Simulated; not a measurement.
Data:

TaRh₃:
```yaml
crystal:
  lattice:
    - [3.89176, 0.00000, 0.00000]
    - [0.00000, 3.89176, 0.00000]
    - [0.00000, 0.00000, 3.89176]
  atoms:
    - { symbol: Rh, position: [0.00000, 0.50000, 0.50000] }
    - { symbol: Rh, position: [0.50000, 0.00000, 0.50000] }
    - { symbol: Rh, position: [0.50000, 0.50000, 0.00000] }
    - { symbol: Ta, position: [0.00000, 0.00000, 0.00000] }
```

This is the PBE-relaxed structure.

Problem. All from plane-wave PAW PBE, unless another level is named. Give the formation energy from the elements (no fitted shifts).

Solution. -59 kJ/mol of atoms.

Problem. What about the density of states at the Fermi level?

Solution. 0.52 states/eV per atom (mean over ±0.08 eV).

Space group Pm-3m (Cu3Au type). The workflow started from an entry of the Crystallography Open Database (COD). Whether it is the stable phase at ambient conditions was not checked. Symmetry was held in the PBE relaxation; whether a distortion lowers the energy is not shown. No spin polarisation was allowed. The references are the lowest solids computed at this level, not always the standard phases. Scalar-relativistic: spin–orbit coupling is off unless named, which matters more the heavier the elements.

Potentials: the later of the program's two PAW sets.
